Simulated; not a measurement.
Unnamed-code input:

Unnamed-code input:
```yaml
crystal:
  lattice:
    - [4.2949360501, 0.0, 0.0]
    - [-2.1474680251, 3.719523727, 0.0]
    - [0.0, 0.0, 4.4920653264]
  atoms:
    - { symbol: La, position: [0.0, 0.0, 0.0] }
    - { symbol: Ga, position: [0.3333333333, 0.6666666667, 0.5] }
    - { symbol: Ga, position: [0.6666666667, 0.3333333333, 0.5] }
kpoints:
  mp_grid: { grid: [11, 11, 9] }
  band_path:
    path:
      - [[0.0, 0.0, 0.0], [0.5, 0.0, 0.0], [0.3333333333, 0.3333333333, 0.0], [0.0, 0.0, 0.0], [0.0, 0.0, 0.5], [0.5, 0.0, 0.5], [0.3333333333, 0.3333333333, 0.5], [0.0, 0.0, 0.5]]  # Γ-M-K-Γ-A-L-H-A
      - [[0.5, 0.0, 0.5], [0.5, 0.0, 0.0]]  # L-M
      - [[0.3333333333, 0.3333333333, 0.5], [0.3333333333, 0.3333333333, 0.0]]  # H-K
    npoints: 12
hamiltonian:
  xc: r2scan
  pseudopotentials: { paw: { folder: ./paw }, kind: paw }
scf:
  n_extra_bands: 8
  convergence: { dr2_threshold: 0.0000000001 }
  occupations: { method: gaussian, width: 0.1 }
checkpoint: { write: metal.run }
output:
  forces: true
  stress: true
  eigenvalues: true
  cutoff_correction: 700 eV
  dos:
    e_range: [-15.0, 12.0]
    de: 0.05
    nscf_kmesh: { grid: [17, 17, 14] }
    projected: { site_lists: { cell: [Ga, La] } }
```

Output (shortened):

```
La: projections on atomic orbitals take those of the free atom [Kr 4d10] 4f0 5s2 5p6 5d1 6s2, of charge +0.00 (hamiltonian.pseudopotentials.projection_atoms) …
Pseudopotentials: kind: paw
Pseudopotential: La, paw, valence charge 11
Pseudopotential: Ga, paw, valence charge 13
Functional definition: r2SCAN
Crystal: 3 atoms, lattice volume = 71.761 Å³
Basis set: ecut = 500 eV, 1847 PW (Γ), exchange–correlation on 128×128×144 points (64 copies of the dense FFT grid, shifted against one another)
Bands: 27, of which v1, the nominal top of the filled ones, is band 19 counted from 1 (18 counted from 0)
Symmetry: 24 space group operations
Space group: P6/mmm (ITA 191), of the structure as read, at distance tolerance 4.2e-5 Å
k-points: 80 of 1089
PAW frozen core: La, regenerated for the run's functional
PAW frozen core: Ga, regenerated for the run's functional
Initial density: superposition of atomic densities (chi_scale 0.1, normalization cell, long waves kept (reshape's long-wave potential 0.00 eV rms))
Initial wavefunctions: pseudopotential atomic-orbital guess
Eigensolver: davidson
Functional: x = r2scan, c = r2scan; τ floored in thin density (d = 2e-4 eV/Å³)
iter 1 solved again at ethr=2.71e-3 eV; its pass at ethr=3.10e-3 eV (dr2=1.00e0 eV) is discarded
SCF iter   1: F=—  HF=-13847.796816 eV  |F-HF|=—  |Δ(HF+E_count)|=         —  Δρ=3.47e-2  dr2=1.01e0  dr2_τ=9.69e-3  ethr=2.71e-3  ⟨swp⟩=1.0  Hψ=10533  notcnv=0
all-band conjugate gradients solve this SCF's bands
preconditioner: auto → Kerker (q_TF=auto, 2.443 Å⁻¹)
SCF iter   2: F=—  HF=-13847.772304 eV  |F-HF|=—  |Δ(HF+E_count)|=   2.45e-2  Δρ=2.14e-2  dr2=2.06e-1  dr2_τ=4.46e-3  ethr=2.71e-3  ⟨swp⟩=2.0  Hψ=4001  notcnv=0
SCF iter   3: F=—  HF=-13847.838815 eV  |F-HF|=—  |Δ(HF+E_count)|=   6.65e-2  Δρ=1.06e-2  dr2=6.74e-2  dr2_τ=6.77e-4  ethr=5.57e-4  ⟨swp⟩=2.0  Hψ=4209  notcnv=0  defer=47
SCF iter   4: F=—  HF=-13847.874796 eV  |F-HF|=—  |Δ(HF+E_count)|=   3.60e-2  Δρ=3.68e-3  dr2=6.74e-3  dr2_τ=5.22e-5  ethr=1.82e-4  ⟨swp⟩=2.0  Hψ=4011  notcnv=0  defer=62
SCF iter   5: F=—  HF=-13847.877992 eV  |F-HF|=—  |Δ(HF+E_count)|=   3.20e-3  Δρ=8.18e-4  dr2=8.74e-4  dr2_τ=1.07e-5  ethr=1.82e-5  ⟨swp⟩=2.0  Hψ=3111  notcnv=0  defer=71
SCF iter   6: F=—  HF=-13847.878255 eV  |F-HF|=—  |Δ(HF+E_count)|=   2.63e-4  Δρ=3.36e-4  dr2=1.42e-4  dr2_τ=1.48e-6  ethr=2.36e-6  ⟨swp⟩=2.0  Hψ=3241  notcnv=0  defer=71
SCF iter   7: F=—  HF=-13847.878311 eV  |F-HF|=—  |Δ(HF+E_count)|=   5.61e-5  Δρ=5.34e-5  dr2=2.60e-6  dr2_τ=6.43e-8  ethr=3.84e-7  ⟨swp⟩=2.0  Hψ=3369  notcnv=0  defer=71
SCF iter   8: F=—  HF=-13847.878313 eV  |F-HF|=—  |Δ(HF+E_count)|=   1.66e-6  Δρ=1.97e-5  dr2=3.56e-7  dr2_τ=2.77e-9  ethr=7.03e-9  ⟨swp⟩=2.0  Hψ=3551  notcnv=0  defer=71
SCF iter  12: F=-13847.878313 eV  HF=-13847.878313 eV  |F-HF|=1.27e-11  |Δ(HF+E_count)|=  9.46e-11  Δρ=1.63e-7  dr2=2.61e-11  dr2_τ=1.88e-13  ethr=1.00e-12  ⟨swp⟩=7.5  Hψ=8411  notcnv=0
the search or the solves at the SCF's close seem to have found levels that the self-consistency loop had missed (the run counts 1) …
SCF 1 converged in 12 iterations: F = -13847.878313 eV  dr2 = 2.61e-11
NSCF: frozen V_eff on 111 k-points
NSCF: frozen V_eff on 264 k-points
SCF converged after 12 iterations
Free energy (F): -13847.878313 eV
Harris-Foulkes:  -13847.878313 eV  (|F-HF|=1.27e-11)
Internal energy: -13847.870782 eV  (E = F + TS)
E sigma→0 (E₀):  -13847.874547 eV
Entropy (-TS):   -0.007531 eV (-2.510 meV/atom)
Estimated correction to a cutoff of 700 eV: -0.003134 eV
Fermi energy:    10.412554 eV
--- Per-component energies (eV) ---
  E_band       = -110.696518
  E_kinetic    = 407.565205
  E_local      = -3362.129580  (includes V_loc(G=0)·N_el)
  E_nonlocal   = -99.229365
  E_hartree    = 2055.476552
  E_xc         = -250.426085
  E_vxc        = -273.527287  (∫ρ·V_xc dr)
  E_paw        = -9446.560390  (= ΣΔE_a)
  E_vpaw       = -908.565610  (= ΣTr[D̂ρ^β])
  E_aug_tail   = 0.000064  (compensation charges beyond the density's cutoff)
  E_vtau       = 14.237013  (kinetic-family band-sum trace: ∫τ·v_τ [+ j·A + Jᵃ·Aᵃ] dr)
  E_ewald      = -3151.329275
  E_core_change = -1.237908  (= ΣΔE_core)
  E_smearing   = -0.007531  (= −TS)
  E_closure    =  0.000000  (closes the sum)
  Σ components = -13847.878313   (vs F -13847.878313, Δ=0.00e0)
  [band-id]    e_kinetic+e_local+e_nonlocal+2·e_hartree+e_vxc+e_vpaw+e_augmentation_tail+e_vtau = -110.696456   (vs E_band -110.696518, Δ=6.16e-5)
--- Forces (eV/Å), atoms counted from 1 ---
  atom   1  La     0.00000000     0.00000000     0.00000000
  atom   2  Ga     0.00000000     0.00000000     0.00000000
  atom   3  Ga     0.00000000     0.00000000     0.00000000
  max |Σ_I F_I| component: 6.94e-18 eV/Å
--- Stress (GPa, compression-positive) ---
        0.001457       0.000000       0.000000
        0.000000       0.001457       0.000000
        0.000000       0.000000       0.000916
  P = ⅓ Tr σ = 0.0013 GPa (0.013 kbar)
  The stress holds the Pulay correction. Without it, at fixed plane waves, as pw.x and ABINIT print it: P = -0.0426 GPa
  The stress includes an estimate of the error left by incomplete SCF convergence (largest component 0.0000 GPa).
--- Band table (eV; the first three rows and the last of 80) ---
  k-point 0: bands = ["-23.3649", "-6.6688", "-6.4561", "-6.4561", "-4.5596", "-4.4851", "-4.4851", "-4.4513", "-4.4513", "-4.2939", "-4.2939", "-4.2054", "-4.2054", "-4.1596", "0.9273", "9.7628", "9.7628", "10.0896", "10.2472", "11.0639", "12.5037", "12.5037", "12.7624", "12.7624", "13.0465", "13.2463", "13.5100"]
  k-point 1: bands = ["-23.3638", "-6.7035", "-6.4539", "-6.4539", "-4.5571", "-4.4850", "-4.4850", "-4.4519", "-4.4519", "-4.2978", "-4.2978", "-4.2016", "-4.2016", "-4.1586", "1.0377", "9.2429", "9.8389", "9.8389", "10.9469", "11.1347", "12.4236", "12.4236", "12.7480", "12.7480", "13.0467", "13.2483", "13.4600"]
  k-point 2: bands = ["-23.3609", "-6.7890", "-6.4482", "-6.4482", "-4.5511", "-4.4849", "-4.4849", "-4.4535", "-4.4535", "-4.3068", "-4.3068", "-4.1931", "-4.1931", "-4.1561", "1.3329", "8.2643", "10.0574", "10.0574", "11.3431", "11.6319", "12.1394", "12.1394", "12.6922", "12.6922", "13.0471", "13.0987", "13.0987"]
  k-point 79: bands = ["-23.3260", "-6.7943", "-6.7167", "-6.6537", "-4.7165", "-4.5580", "-4.5306", "-4.4953", "-4.3197", "-4.2903", "-4.1903", "-4.1756", "-4.1615", "-4.0008", "3.5319", "4.1879", "8.2773", "9.6415", "9.7811", "12.6397", "12.6737", "12.7804", "12.8008", "12.8275", "12.8514", "12.9664", "14.5852"]
  band table: 27 of 27 bands, residual norms ≤ 1.0e-3 eV
```

Cost: roughly 110 core-seconds on shared cores.

The first step of the workflow began from a Materials Project structure, measured or hypothetical; the Crystallography Open Database files this formula in space group No. 191, but the cells were not matched. Whether it is the stable phase at ambient conditions was not checked. The r²SCAN relaxation kept the symmetry of its start; its stability against distortions is not shown here. Axis ratios of metals converge slowly with the k-mesh, so a and c are less sure than the volume. Spin–orbit coupling is left out wherever it is not named.

Potentials: the earlier of the program's two PAW sets. The files were generated under PBE; for other functionals the program regenerates the frozen cores, and for LDA and PBEsol the local potential too.

The unnamed code is a plane-wave DFT program.
